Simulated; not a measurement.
A run. Input:

Input:
```yaml
crystal:
  lattice:
    - [6.6970224115, 0.0, 0.0]
    - [-3.3485112058, 5.7997915381, 0.0]
    - [0.0, 0.0, 4.625445667]
  atoms:
    - { symbol: La, position: [0.3333333333, 0.6666666667, 0.25] }
    - { symbol: La, position: [0.6666666667, 0.3333333333, 0.75] }
    - { symbol: Al, position: [0.8643155137, 0.7286310273, 0.25] }
    - { symbol: Al, position: [0.1356844863, 0.2713689727, 0.75] }
    - { symbol: Al, position: [0.1356844863, 0.8643155137, 0.75] }
    - { symbol: Al, position: [0.8643155137, 0.1356844863, 0.25] }
    - { symbol: Al, position: [0.2713689727, 0.1356844863, 0.25] }
    - { symbol: Al, position: [0.7286310273, 0.8643155137, 0.75] }
kpoints:
  mp_grid: { grid: [7, 7, 9] }
hamiltonian:
  xc: r2scan
  pseudopotentials: { kind: paw }
scf:
  occupations: { method: gaussian, width: 0.1 }
relax:
  f_tol: 0.01
  max_steps: 60
  cell: { stress_tol: 0.008 }
output: { eigenvalues: true }
```

Output (shortened):

```
Pseudopotential: La, paw, valence charge 11
Pseudopotential: Al, paw, valence charge 3
Functional definition: r2SCAN
Crystal: 8 atoms, lattice volume = 179.658 Å³
Basis set: ecut = 500 eV, 4529 PW (Γ), exchange–correlation on 200×200×144 points (64 copies of the dense FFT grid, shifted against one another)
Bands: 28, of which v1, the nominal top of the filled ones, is band 20 counted from 1 (19 counted from 0)
Symmetry: 24 space group operations
Space group: P63/mmc (ITA 194), of the structure as read, at distance tolerance 5.6e-5 Å
k-points: 40 of 441
SCF 1 converged in 7 iterations: F = -15775.681517 eV  dr2 = 7.02e-9
relax step   1: F+E_penalty+E_count = -15775.68151737 eV  Δ(F+E_penalty+E_count) = +0.000e0 eV  max|allowed force component| = 1.036e-1 eV/Å  Δτ_max = 0.0000 Å  P = -0.103 GPa  Ω = 179.658 Å³  (7 SCF iters, dr2 threshold 1.00e-7 eV, accepted)
Crystal: 8 atoms, lattice volume = 178.816 Å³
Basis set: ecut = 500 eV, 4553 PW (Γ), exchange–correlation on 200×200×144 points (64 copies of the dense FFT grid, shifted against one another)
SCF 2 converged in 6 iterations: F = -15775.688601 eV  dr2 = 3.25e-8
relax step   2: F+E_penalty+E_count = -15775.68860092 eV  Δ(F+E_penalty+E_count) = -7.084e-3 eV  max|allowed force component| = 9.958e-2 eV/Å  Δτ_max = 0.0075 Å  P = +0.324 GPa  Ω = 178.816 Å³  energy of the carried Pulay correction = +8.240e-5 eV  (6 SCF …
Crystal: 8 atoms, lattice volume = 179.698 Å³
SCF 3 converged in 5 iterations: F = -15775.698925 eV  dr2 = 2.43e-7
relax step   3: F+E_penalty+E_count = -15775.69892492 eV  Δ(F+E_penalty+E_count) = -1.032e-2 eV  max|allowed force component| = 5.108e-4 eV/Å  Δτ_max = 0.0055 Å  P = -0.043 GPa  Ω = 179.698 Å³  energy of the carried Pulay correction = -3.900e-6 eV  (5 SCF …
Crystal: 8 atoms, lattice volume = 179.616 Å³
SCF 4 converged in 3 iterations: F = -15775.698961 eV  dr2 = 2.16e-8
relax step   4: F+E_penalty+E_count = -15775.69896102 eV  Δ(F+E_penalty+E_count) = -3.610e-5 eV  max|allowed force component| = 1.909e-3 eV/Å  Δτ_max = 0.0001 Å  P = -0.009 GPa  Ω = 179.616 Å³  energy of the carried Pulay correction = +4.099e-6 eV  (3 SCF …
Crystal: 8 atoms, lattice volume = 179.611 Å³
SCF 5 converged in 5 iterations: F = -15775.698963 eV  dr2 = 1.25e-10
relax step   5: F+E_penalty+E_count = -15775.69896272 eV  Δ(F+E_penalty+E_count) = -1.703e-6 eV  max|allowed force component| = 1.152e-3 eV/Å  Δτ_max = 0.0003 Å  P = -0.001 GPa  Ω = 179.611 Å³  energy of the carried Pulay correction = +4.598e-6 eV  (5 SCF …
Crystal: 8 atoms, lattice volume = 179.611 Å³
SCF 6 converged in 6 iterations: F = -15775.698968 eV  dr2 = 1.03e-12
relax step   6: F+E_penalty+E_count = -15775.69896781 eV  Δ(F+E_penalty+E_count) = -5.090e-6 eV  max|allowed force component| = 1.136e-3 eV/Å  Δτ_max = 0.0000 Å  P = -0.001 GPa  Ω = 179.611 Å³  stress off target by 2.98e-3 GPa  SCF on the basis re-selected at …
SCF converged after 6 iterations
Stability not checked: this state was not tested for a lower state beside it, because too few of the mixer's solves of this state at the end of the SCF gave a …
Free energy (F): -15775.698968 eV
Harris-Foulkes:  -15775.698968 eV  (|F-HF|=1.82e-12)
Internal energy: -15775.684530 eV  (E = F + TS)
E sigma→0 (E₀):  -15775.691749 eV
Entropy (-TS):   -0.014437 eV (-1.805 meV/atom)
Fermi energy:    8.379758 eV
--- Per-component energies (eV) ---
  E_band       = -80.450660
  E_kinetic    = 517.920334
  E_local      = -781.137154  (includes V_loc(G=0)·N_el)
  E_nonlocal   = 246.221311
  E_hartree    = 281.357941
  E_xc         = -482.677485
  E_vxc        = -503.847843  (∫ρ·V_xc dr)
  E_paw        = -13713.440109  (= ΣΔE_a)
  E_vpaw       = -145.290714  (= ΣTr[D̂ρ^β])
  E_aug_tail   = -0.000004  (compensation charges beyond the density's cutoff)
  E_vtau       = 22.967517  (kinetic-family band-sum trace: ∫τ·v_τ [+ j·A + Jᵃ·Aᵃ] dr)
  E_ewald      = -1843.705741
  E_core_change = -0.223623  (= ΣΔE_core)
  E_smearing   = -0.014437  (= −TS)
  E_closure    = 0.000000  (closes the sum)
  Σ components = -15775.698968   (vs F -15775.698968, Δ=0.00e0)
--- Forces (eV/Å), atoms counted from 1 ---
  atom   1  La     0.00000000     0.00000000     0.00000000
  atom   2  La     0.00000000     0.00000000     0.00000000
  atom   3  Al     0.00000000    -0.00113577     0.00000000
  atom   4  Al     0.00000000     0.00113577     0.00000000
  atom   5  Al     0.00098361    -0.00056789     0.00000000
  atom   6  Al    -0.00098361     0.00056789     0.00000000
  atom   7  Al     0.00098361     0.00056789     0.00000000
  atom   8  Al    -0.00098361    -0.00056789     0.00000000
  max |Σ_I F_I| component: 1.84e-17 eV/Å
--- Stress (GPa, compression-positive) ---
       -0.000556       0.000000       0.000000
        0.000000      -0.000556       0.000000
        0.000000       0.000000      -0.002975
  P = ⅓ Tr σ = -0.0014 GPa (-0.014 kbar)
--- Band table (eV; the first three rows and the last of 40) ---
  k-point 0: bands = ["-25.0567", "-25.0318", "-8.5140", "-8.5140", "-8.3638", "-8.3638", "-8.3602", "-8.2611", "-1.3539", "2.5304", "2.5304", "4.6803", "5.2608", "5.5897", "5.9946", "5.9946", "7.3768", "7.9500", "7.9500", "8.9205", "8.9205", "9.1345", …
  k-point 1: bands = ["-25.0552", "-25.0317", "-8.5067", "-8.5067", "-8.3781", "-8.3653", "-8.3653", "-8.2860", "-1.2537", "2.6002", "2.6002", "4.2695", "4.8138", "5.9176", "5.9176", "6.1936", "7.4016", "7.4016", "8.0146", "8.4410", "8.4410", "9.6613", …
  k-point 2: bands = ["-25.0509", "-25.0318", "-8.4864", "-8.4864", "-8.4219", "-8.3708", "-8.3708", "-8.3489", "-0.9578", "2.8092", "2.8092", "3.0750", "5.1944", "5.5797", "5.5797", "6.7288", "6.7978", "6.7978", "7.7704", "7.7704", "9.2589", "10.2092", …
  k-point 39: bands = ["-25.0377", "-25.0369", "-8.5546", "-8.5504", "-8.4461", "-8.4001", "-8.3493", "-8.3432", "0.4087", "1.1626", "3.2436", "3.3870", "4.1917", "4.2731", "6.3947", "6.5986", "6.9219", "7.1031", "7.7510", "7.8770", "8.7349", "9.2808", …
--- Relaxed structure (5 steps of the walk, 5 accepted, 1 SCFs on fresh bases) ---
  F+E_penalty+E_count = -15775.69896781 eV   max|allowed force component| = 1.136e-3 eV/Å   (the final SCF, on the basis selected at the relaxed cell)
  cell:  # Å, volume = 179.6114 Å³
    - [6.736191768512778, 2.9036290258423522e-11, 0.0]
    - [-3.368095884281535, 5.833713196281171, 0.0]
    - [0.0, 0.0, 4.57061194864208]
  atoms:
    - { symbol: La, position: [0.3333333333333333, 0.6666666666666667, 0.25] }
    - { symbol: La, position: [0.6666666666666667, 0.3333333333333333, 0.7499999999999999] }
    - { symbol: Al, position: [0.8641598112809035, 0.7283196225618068, 0.25] }
    - { symbol: Al, position: [0.13584018871909667, 0.27168037743819334, 0.7499999999999999] }
    - { symbol: Al, position: [0.1358401887190966, 0.8641598112809032, 0.7499999999999999] }
    - { symbol: Al, position: [0.8641598112809034, 0.1358401887190967, 0.25] }
    - { symbol: Al, position: [0.27168037743819334, 0.13584018871909667, 0.25] }
    - { symbol: Al, position: [0.7283196225618067, 0.8641598112809035, 0.7499999999999999] }
```

Cost: very roughly 3 core-minutes on shared cores.

Space group P6_3/mmc. The first step of the workflow began from a Materials Project structure, measured or hypothetical; the Crystallography Open Database copy checked does not list it. Whether it is the stable phase at ambient conditions was not checked. The cell was relaxed with r²SCAN under the symmetry of its start; its stability against distortions is not shown here. Spin–orbit coupling is left out wherever it is not named.

Potentials: the later of the program's two PAW sets.

The program is a plane-wave DFT code.
